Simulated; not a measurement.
SiC3:
```cif
data_C3Si
_chemical_formula_sum 'C3 Si1'
_space_group_name_H-M_alt 'P-4m2'
_space_group_IT_number 115
_space_group_name_Hall 'P -4 -2'
_cell_length_a 2.78338
_cell_length_b 2.78338
_cell_length_c 4.09706
_cell_angle_alpha 90.000
_cell_angle_beta 90.000
_cell_angle_gamma 90.000
loop_
_atom_site_label
_atom_site_type_symbol
_atom_site_symmetry_multiplicity
_atom_site_Wyckoff_symbol
_atom_site_fract_x
_atom_site_fract_y
_atom_site_fract_z
_atom_site_occupancy
C1 C 1 a 0.00000 0.00000 0.00000 1
C2 C 2 g 0.50000 0.00000 0.21062 1
Si1 Si 1 c 0.50000 0.50000 0.50000 1
```

Relaxed at zero pressure with PBEsol in a plane-wave PAW code.

The volume is raised by 9 % and shape and atoms relax at that volume. What pressure results, and how do the axes share the change?

-21.0 GPa; a 3.2 %, b 3.2 %, c 2.4 %; the energy rises by 50 meV/atom.

Give the new structure.


Space group P-4m2 (No. 115); a = b = 2.8723 Å, c = 4.1934 Å, α = β = γ = 90.00°

```tsv
atom	site	symmetry	x	y	z
C	1a	-4m2	0.0000	0.0000	0.0000
C	2g	2mm.	0.5000	0.0000	0.2134
Si	1c	-4m2	0.5000	0.5000	0.5000
```

The phase is kept; no other phase was compared at this pressure.

The start of the workflow was typed in or built on a structure type; neither database checked (COD, Materials Project) lists it. Its standing as an ambient phase is unchecked. Symmetry was held in the PBEsol relaxation; whether a distortion lowers the energy is not shown. Its formation energy is positive at this level, so the cell may be metastable or incomplete.

Potentials: the earlier of the program's two PAW sets. The files were generated under PBE; for other functionals the program regenerates the frozen cores, and for LDA and PBEsol the local potential too.
